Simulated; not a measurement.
A run. Input:

Input:
```yaml
crystal:
  lattice:
    - [-1.8886310346, 1.8886310346, 4.7963975702]
    - [1.8886310346, -1.8886310346, 4.7963975702]
    - [1.8886310346, 1.8886310346, -4.7963975702]
  atoms:
    - { symbol: Ti, position: [0.0, 0.0, 0.0] }
    - { symbol: Ti, position: [0.75, 0.25, 0.5] }
    - { symbol: O, position: [0.9571661857, 0.4571661857, 0.5] }
    - { symbol: O, position: [0.2071661857, 0.2071661857, 0.0] }
    - { symbol: O, position: [0.7928338143, 0.7928338143, 0.0] }
    - { symbol: O, position: [0.5428338143, 0.0428338143, 0.5] }
kpoints:
  mp_grid: { grid: [10, 10, 10] }
hamiltonian:
  xc: r2scan
  pseudopotentials: { paw: { folder: ./paw }, kind: paw }
scf:
  occupations: { method: gaussian, width: 0.01 }
relax:
  f_tol: 0.002
  max_steps: 60
  cell: { stress_tol: 0.03 }
output: { eigenvalues: true }
```

Output (shortened):

```
basis.fft_grid_basis auto: the FFT boxes are laid along the combinations [[1, 0, 1], [0, 1, 1], [0, 0, 1]] of the cell's own vectors, 3.777, 3.777 and 5.490 Å …
Pseudopotential: Ti, paw, valence charge 12
Pseudopotential: O, paw, valence charge 6
Functional definition: r2SCAN
Crystal: 6 atoms, lattice volume = 68.434 Å³
Basis set: ecut = 500 eV, 1693 PW (Γ), FFT grids on a1+a3, a2+a3, a3, exchange–correlation on 120×120×180 points (64 copies of the dense FFT grid, shifted against one another)
Bands: 30, of which v1, the nominal top of the filled ones, is band 24 counted from 1 (23 counted from 0)
Symmetry: 16 space group operations
Space group: I41/amd (ITA 141), of the structure as read, at distance tolerance 4.1e-5 Å
k-points: 102 of 1000
SCF iter   1: F=—  HF=-7292.803666 eV  |F-HF|=—  |Δ(HF+E_count)|=         —  Δρ=7.77e-2  dr2=4.37e0  dr2_τ=7.13e-1  ethr=3.10e-3  ⟨swp⟩=5.9  Hψ=11248  notcnv=0
preconditioner: auto → none
SCF iter   2: F=—  HF=-7293.200816 eV  |F-HF|=—  |Δ(HF+E_count)|=   3.97e-1  Δρ=8.61e-2  dr2=4.24e0  dr2_τ=5.20e-1  ethr=3.10e-3  ⟨swp⟩=3.4  Hψ=7055  notcnv=0  defer=173
SCF iter   3: F=—  HF=-7292.639264 eV  |F-HF|=—  |Δ(HF+E_count)|=   5.62e-1  Δρ=2.97e-2  dr2=6.06e-1  dr2_τ=3.23e-2  ethr=3.10e-3  ⟨swp⟩=3.1  Hψ=5327  notcnv=0  defer=173
SCF iter   4: F=—  HF=-7292.645715 eV  |F-HF|=—  |Δ(HF+E_count)|=   6.45e-3  Δρ=1.03e-2  dr2=6.29e-2  dr2_τ=2.13e-3  ethr=1.26e-3  ⟨swp⟩=2.0  Hψ=4318  notcnv=0  defer=172
SCF iter   5: F=—  HF=-7292.658514 eV  |F-HF|=—  |Δ(HF+E_count)|=   1.28e-2  Δρ=1.72e-3  dr2=6.64e-4  dr2_τ=1.93e-4  ethr=1.31e-4  ⟨swp⟩=2.0  Hψ=4960  notcnv=0  defer=172
SCF iter   6: F=—  HF=-7292.659285 eV  |F-HF|=—  |Δ(HF+E_count)|=   7.71e-4  Δρ=3.59e-4  dr2=7.73e-5  dr2_τ=7.75e-6  ethr=1.38e-6  ⟨swp⟩=2.0  Hψ=5776  notcnv=0  defer=172
SCF iter   7: F=—  HF=-7292.659276 eV  |F-HF|=—  |Δ(HF+E_count)|=   8.43e-6  Δρ=9.56e-5  dr2=4.99e-6  dr2_τ=2.65e-7  ethr=1.61e-7  ⟨swp⟩=2.0  Hψ=3809  notcnv=0  defer=172
SCF iter   8: F=-7292.659276 eV  HF=-7292.659276 eV  |F-HF|=4.30e-9  |Δ(HF+E_count)|=   8.48e-7  Δρ=7.76e-6  dr2=1.85e-8  dr2_τ=2.92e-9  ethr=2.08e-10  ⟨swp⟩=8.6  Hψ=15141  notcnv=0
SCF 1 converged in 8 iterations: F = -7292.659276 eV  dr2 = 1.85e-8
relax step   1: F+E_penalty+E_count = -7292.65927552 eV  Δ(F+E_penalty+E_count) = +0.000e0 eV  max|allowed force component| = 1.515e-3 eV/Å  Δτ_max = 0.0000 Å  P = +0.011 GPa  Ω = 68.434 Å³  (8 SCF iters, dr2 threshold 1.00e-7 eV, accepted)
Crystal: 6 atoms, lattice volume = 68.434 Å³
iter 1 solved again at ethr=2.51e-10 eV; its pass at ethr=3.10e-3 eV (dr2=1.20e-7 eV) is discarded
SCF iter   1: F=—  HF=-7292.659277 eV  |F-HF|=—  |Δ(HF+E_count)|=         —  Δρ=1.63e-5  dr2=8.22e-8  dr2_τ=1.81e-6  ethr=2.51e-10  ⟨swp⟩=3.0  Hψ=18185  notcnv=0
preconditioner: auto → none
SCF iter   2: F=—  HF=-7292.659278 eV  |F-HF|=—  |Δ(HF+E_count)|=   4.76e-7  Δρ=8.22e-6  dr2=2.15e-8  dr2_τ=2.38e-9  ethr=1.71e-10  ⟨swp⟩=2.0  Hψ=5508  notcnv=0
SCF iter   3: F=—  HF=-7292.659278 eV  |F-HF|=—  |Δ(HF+E_count)|=   1.28e-8  Δρ=7.84e-6  dr2=4.08e-8  dr2_τ=3.34e-9  ethr=4.48e-11  ⟨swp⟩=2.2  Hψ=5120  notcnv=0
SCF iter   4: F=-7292.659278 eV  HF=-7292.659278 eV  |F-HF|=9.69e-10  |Δ(HF+E_count)|=   7.02e-9  Δρ=1.79e-6  dr2=1.63e-9  dr2_τ=2.25e-10  ethr=9.59e-12  ⟨swp⟩=3.0  Hψ=12166  notcnv=0
SCF 2 converged in 4 iterations: F = -7292.659278 eV  dr2 = 1.63e-9
relax step   2: F+E_penalty+E_count = -7292.65927754 eV  Δ(F+E_penalty+E_count) = -2.021e-6 eV  max|allowed force component| = 1.255e-3 eV/Å  Δτ_max = 0.0001 Å  P = +0.004 GPa  Ω = 68.434 Å³  energy of the carried Pulay correction = -5.936e-7 eV  (4 SCF …
Crystal: 6 atoms, lattice volume = 68.424 Å³
iter 1 solved again at ethr=1.98e-9 eV; its pass at ethr=3.10e-3 eV (dr2=9.49e-7 eV) is discarded
SCF iter   1: F=—  HF=-7292.659282 eV  |F-HF|=—  |Δ(HF+E_count)|=         —  Δρ=5.94e-5  dr2=1.20e-6  dr2_τ=2.10e-5  ethr=1.98e-9  ⟨swp⟩=3.0  Hψ=18296  notcnv=0
preconditioner: auto → none
SCF iter   2: F=—  HF=-7292.659288 eV  |F-HF|=—  |Δ(HF+E_count)|=   6.19e-6  Δρ=2.92e-5  dr2=2.60e-7  dr2_τ=3.08e-8  ethr=1.98e-9  ⟨swp⟩=2.0  Hψ=5508  notcnv=0
SCF iter   3: F=—  HF=-7292.659288 eV  |F-HF|=—  |Δ(HF+E_count)|=   9.11e-8  Δρ=2.25e-5  dr2=3.33e-7  dr2_τ=2.75e-8  ethr=5.42e-10  ⟨swp⟩=2.0  Hψ=4692  notcnv=0
SCF iter   4: F=—  HF=-7292.659288 eV  |F-HF|=—  |Δ(HF+E_count)|=   4.83e-8  Δρ=6.76e-6  dr2=2.59e-8  dr2_τ=3.49e-9  ethr=5.42e-10  ⟨swp⟩=2.0  Hψ=4608  notcnv=0
SCF iter   5: F=-7292.659288 eV  HF=-7292.659288 eV  |F-HF|=7.64e-11  |Δ(HF+E_count)|=   1.18e-9  Δρ=1.80e-6  dr2=1.00e-9  dr2_τ=1.03e-10  ethr=7.03e-12  ⟨swp⟩=3.0  Hψ=11639  notcnv=0
SCF 3 converged in 5 iterations: F = -7292.659288 eV  dr2 = 1.00e-9
relax step   3: F+E_penalty+E_count = -7292.65928822 eV  Δ(F+E_penalty+E_count) = -1.068e-5 eV  max|allowed force component| = 9.775e-4 eV/Å  Δτ_max = 0.0003 Å  P = +0.023 GPa  Ω = 68.424 Å³  energy of the carried Pulay correction = +7.475e-6 eV  (5 SCF …
Crystal: 6 atoms, lattice volume = 68.437 Å³
iter 1 solved again at ethr=1.75e-9 eV; its pass at ethr=3.10e-3 eV (dr2=8.40e-7 eV) is discarded
SCF iter   1: F=—  HF=-7292.659277 eV  |F-HF|=—  |Δ(HF+E_count)|=         —  Δρ=3.37e-5  dr2=6.92e-7  dr2_τ=1.65e-6  ethr=1.75e-9  ⟨swp⟩=2.0  Hψ=16625  notcnv=0
preconditioner: auto → none
SCF iter   2: F=—  HF=-7292.659278 eV  |F-HF|=—  |Δ(HF+E_count)|=   1.32e-6  Δρ=2.12e-5  dr2=2.73e-7  dr2_τ=3.96e-8  ethr=1.44e-9  ⟨swp⟩=2.0  Hψ=4692  notcnv=0
SCF iter   3: F=—  HF=-7292.659278 eV  |F-HF|=—  |Δ(HF+E_count)|=   2.79e-8  Δρ=1.08e-5  dr2=8.25e-8  dr2_τ=6.19e-9  ethr=5.69e-10  ⟨swp⟩=2.0  Hψ=4594  notcnv=0
SCF iter   4: F=—  HF=-7292.659278 eV  |F-HF|=—  |Δ(HF+E_count)|=   1.04e-8  Δρ=4.00e-6  dr2=1.09e-8  dr2_τ=2.05e-10  ethr=1.72e-10  ⟨swp⟩=2.0  Hψ=3685  notcnv=0
SCF iter   5: F=-7292.659278 eV  HF=-7292.659278 eV  |F-HF|=8.37e-11  |Δ(HF+E_count)|=  2.47e-10  Δρ=8.02e-7  dr2=3.99e-10  dr2_τ=2.07e-11  ethr=5.57e-12  ⟨swp⟩=3.0  Hψ=11516  notcnv=0
SCF 4 converged in 5 iterations: F = -7292.659278 eV  dr2 = 3.99e-10
relax step   4: F+E_penalty+E_count = -7292.65927805 eV  Δ(F+E_penalty+E_count) = +1.018e-5 eV  max|allowed force component| = 6.034e-4 eV/Å  Δτ_max = 0.0000 Å  P = -0.021 GPa  Ω = 68.437 Å³  energy of the carried Pulay correction = -2.895e-6 eV  (5 SCF …
Crystal: 6 atoms, lattice volume = 68.437 Å³
iter 1 solved again at ethr=6.15e-8 eV; its pass at ethr=3.10e-3 eV (dr2=2.95e-5 eV) is discarded
SCF iter   1: F=—  HF=-7292.659284 eV  |F-HF|=—  |Δ(HF+E_count)|=         —  Δρ=1.97e-6  dr2=1.24e-9  dr2_τ=7.66e-10  ethr=6.15e-8  ⟨swp⟩=3.9  Hψ=20270  notcnv=0
preconditioner: auto → none
SCF iter   2: F=—  HF=-7292.659284 eV  |F-HF|=—  |Δ(HF+E_count)|=   2.92e-7  Δρ=1.93e-6  dr2=1.77e-9  dr2_τ=2.96e-10  ethr=2.59e-12  ⟨swp⟩=3.2  Hψ=6567  notcnv=0
SCF iter   3: F=—  HF=-7292.659284 eV  |F-HF|=—  |Δ(HF+E_count)|=  2.54e-10  Δρ=6.15e-7  dr2=7.56e-11  dr2_τ=3.93e-11  ethr=2.59e-12  ⟨swp⟩=2.0  Hψ=4473  notcnv=0
SCF iter   4: F=-7292.659284 eV  HF=-7292.659284 eV  |F-HF|=1.64e-11  |Δ(HF+E_count)|=  6.91e-11  Δρ=2.65e-7  dr2=8.02e-12  dr2_τ=7.33e-12  ethr=1.00e-12  ⟨swp⟩=6.0  Hψ=12917  notcnv=0
SCF 5 converged in 4 iterations: F = -7292.659284 eV  dr2 = 8.02e-12
relax step   5: F+E_penalty+E_count = -7292.65928413 eV  Δ(F+E_penalty+E_count) = -6.084e-6 eV  max|allowed force component| = 6.073e-4 eV/Å  Δτ_max = 0.0000 Å  P = -0.021 GPa  Ω = 68.437 Å³  stress off target by 2.16e-2 GPa  SCF on the basis re-selected at …
basis re-selected at this cell: Δ(F+E_penalty+E_count) = -6.084e-6 eV, ΔP =  0.000 GPa vs the last step
the relaxation is at rest under the 16 symmetry operations that the run kept from its start: a minimum is not shown …
SCF converged after 4 iterations
Stability not checked: this state was not tested for a lower state beside it, because too few of the mixer's solves of this state at the end of the SCF gave a …
Free energy (F): -7292.659284 eV
Harris-Foulkes:  -7292.659284 eV  (|F-HF|=1.64e-11)
Internal energy: -7292.659284 eV  (E = F + TS)
E sigma→0 (E₀):  -7292.659284 eV
Fermi energy:    8.092668 eV
--- Per-component energies (eV) ---
  E_band       = -511.579637
  E_kinetic    = 1237.191652
  E_local      = -3680.598302  (includes V_loc(G=0)·N_el)
  E_nonlocal   = 317.874993
  E_hartree    = 1415.327326
  E_xc         = -511.565377
  E_vxc        = -735.434269  (∫ρ·V_xc dr)
  E_paw        = -2754.279746  (= ΣΔE_a)
  E_vpaw       = -528.590942  (= ΣTr[D̂ρ^β])
  E_aug_tail   = 0.001072  (compensation charges beyond the density's cutoff)
  E_vtau       = 47.321442  (kinetic-family band-sum trace: ∫τ·v_τ [+ j·A + Jᵃ·Aᵃ] dr)
  E_ewald      = -3315.976224
  E_core_change = -0.634677  (= ΣΔE_core)
  E_smearing   =  0.000000  (= −TS)
  E_closure    = 0.000000  (closes the sum)
  Σ components = -7292.659284   (vs F -7292.659284, Δ=0.00e0)
  [band-id]    e_kinetic+e_local+e_nonlocal+2·e_hartree+e_vxc+e_vpaw+e_augmentation_tail+e_vtau = -511.579702   (vs E_band -511.579637, Δ=-6.48e-5)
--- Forces (eV/Å), atoms counted from 1 ---
  atom   1  Ti     0.00000000     0.00000000     0.00000000
  atom   2  Ti     0.00000000     0.00000000     0.00000000
  atom   3  O      0.00000000     0.00000000    -0.00060734
  atom   4  O      0.00000000     0.00000000    -0.00060734
  atom   5  O      0.00000000     0.00000000     0.00060734
  atom   6  O      0.00000000     0.00000000     0.00060734
  max |Σ_I F_I| component: 3.09e-18 eV/Å
--- Stress (GPa, compression-positive) ---
       -0.021641       0.000000       0.000000
        0.000000      -0.021641       0.000000
        0.000000       0.000000      -0.018678
  P = ⅓ Tr σ = -0.0207 GPa (-0.207 kbar)
--- Band table (eV; the first three rows and the last of 102) ---
  k-point 0: bands = ["-51.7633", "-51.7048", "-27.1637", "-26.9238", "-26.9238", "-26.8550", "-26.8550", "-26.7684", "-11.8279", "-10.8216", "-10.6999", "-10.3443", "2.7681", "2.9474", "2.9474", "3.3083", "4.7431", "4.7431", "4.7746", "6.0134", "6.0449", …
  k-point 1: bands = ["-51.7615", "-51.7058", "-27.1631", "-26.9433", "-26.9308", "-26.8660", "-26.8552", "-26.7646", "-11.7310", "-10.7618", "-10.6572", "-10.3149", "2.7371", "2.7535", "2.8225", "3.3241", "4.5440", "4.8352", "4.8840", "5.8065", "5.8322", …
  k-point 2: bands = ["-51.7564", "-51.7090", "-27.1615", "-26.9897", "-26.9484", "-26.8946", "-26.8534", "-26.7613", "-11.4641", "-10.6106", "-10.5406", "-10.2399", "2.3476", "2.5490", "2.7063", "3.4259", "4.1242", "4.6216", "4.8519", "5.0991", "5.2239", …
  k-point 101: bands = ["-51.7342", "-51.7342", "-26.9695", "-26.9695", "-26.9461", "-26.9461", "-26.8325", "-26.8325", "-11.2592", "-11.2592", "-10.6095", "-10.6095", "3.0331", "3.0331", "3.0347", "3.0347", "4.7724", "4.7724", "5.4417", "5.4417", "5.5461", …
--- Relaxed structure (4 steps of the walk, 4 accepted, 1 SCFs on fresh bases) ---
  F+E_penalty+E_count = -7292.65928413 eV   max|allowed force component| = 6.073e-4 eV/Å   (the final SCF, on the basis selected at the relaxed cell)
  cell:  # Å, volume = 68.4375 Å³
    - [-1.889080006097321, 1.889080006097321, 4.794390067668384]
    - [1.889080006097321, -1.889080006097321, 4.794390067668384]
    - [1.889080006097321, 1.889080006097321, -4.794390067668384]
  atoms:
    - { symbol: Ti, position: [0.0, 0.0, 0.0] }
    - { symbol: Ti, position: [0.75, 0.24999999999999997, 0.49999999999999994] }
    - { symbol: O, position: [0.9572118712115529, 0.4572118712115529, 0.5] }
    - { symbol: O, position: [0.207211871211553, 0.207211871211553, 0.0] }
    - { symbol: O, position: [0.7927881287884472, 0.7927881287884472, 0.0] }
    - { symbol: O, position: [0.542788128788447, 0.042788128788447, 0.5] }
```

Cost: very roughly 2.3 core-minutes on shared cores.

Space group I4_1/amd (anatase). The r²SCAN relaxation kept the symmetry of its start. The run is not spin-polarised.

Potentials: the earlier of the program's two PAW sets. The files were generated under PBE; for other functionals the program regenerates the frozen cores, and for LDA and PBEsol the local potential too.

The program is a plane-wave DFT code.
